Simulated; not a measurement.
Starting cell, ZrO$_{2}$ (polar-ZrO2 type, space group Pca2_1):

```
CELL_PARAMETERS angstrom
      5.32380     0.00000     0.00000
      0.00000     5.09807     0.00000
      0.00000     0.00000     5.12809
ATOMIC_POSITIONS crystal
  Zr 0.03061 0.26578 0.24988
  Zr 0.96939 0.73422 0.74988
  Zr 0.53061 0.73422 0.24988
  Zr 0.46939 0.26578 0.74988
  O  0.36449 0.06507 0.10466
  O  0.63551 0.93493 0.60466
  O  0.86449 0.93493 0.10466
  O  0.13551 0.06507 0.60466
  O  0.22603 0.53462 0.00146
  O  0.77397 0.46538 0.50146
  O  0.72603 0.46538 0.00146
  O  0.27397 0.53462 0.50146
```

A phonon eigenvector at Γ is frozen into this cell: atom i moves by Q times the vector below, so Q is the largest atomic displacement, in Å. The cell is held.

```tsv
atom	x	y	z
Zr1	-0.212	-0.204	0.010
Zr2	-0.212	-0.204	-0.010
Zr3	0.212	-0.204	-0.010
Zr4	0.212	-0.204	0.010
O5	0.225	0.485	-0.845
O6	0.225	0.485	0.845
O7	-0.225	0.485	0.845
O8	-0.225	0.485	-0.845
O9	-0.116	0.679	-0.723
O10	-0.116	0.679	0.723
O11	0.116	0.679	0.723
O12	0.116	0.679	-0.723
```

Level of theory: PBE (plane waves to 420 eV, PAW, scalar-relativistic). k mesh 5×5×5 (Γ-centred), Fermi-Dirac smearing 0.05 eV. The energy includes the smearing's −TS. ZrO2 is run without spin polarisation. ZrO2 was relaxed with its symmetry unable to fall. ΔE is measured from the undisplaced structure.

```json
[
 {"Q (Å)": "-0.180", "ΔE (meV/cell)": "withheld"},
 {"Q (Å)": "-0.150", "ΔE (meV/cell)": "966"},
 {"Q (Å)": "-0.120", "ΔE (meV/cell)": "609"},
 {"Q (Å)": "-0.090", "ΔE (meV/cell)": "338"},
 {"Q (Å)": "-0.060", "ΔE (meV/cell)": "149"},
 {"Q (Å)": "-0.030", "ΔE (meV/cell)": "37"},
 {"Q (Å)": "0.000", "ΔE (meV/cell)": "0"},
 {"Q (Å)": "0.030", "ΔE (meV/cell)": "37"},
 {"Q (Å)": "0.060", "ΔE (meV/cell)": "149"},
 {"Q (Å)": "0.090", "ΔE (meV/cell)": "338"},
 {"Q (Å)": "0.120", "ΔE (meV/cell)": "609"},
 {"Q (Å)": "0.150", "ΔE (meV/cell)": "966"},
 {"Q (Å)": "0.180", "ΔE (meV/cell)": "withheld"}
]
```

Question: Fit an even polynomial form (powers 2, 4) to the given rows and predict ΔE at Q = -0.180.

Answer: Least squares on the 11 given rows: ΔE = (41100)·Q² + (81810)·Q⁴, in meV/cell with Q in Å; root-mean-square residual 0.2 meV/cell. At -0.180 the fit gives 1418 meV/cell; the calculation gives 1419 meV/cell, so the extrapolation is off by -1 (-0.1 %). The quadratic term alone would give 1332 meV/cell.

(A displaced cell: forces are minus the slopes of the energy, force constants its curvatures, and phonons follow from these.)
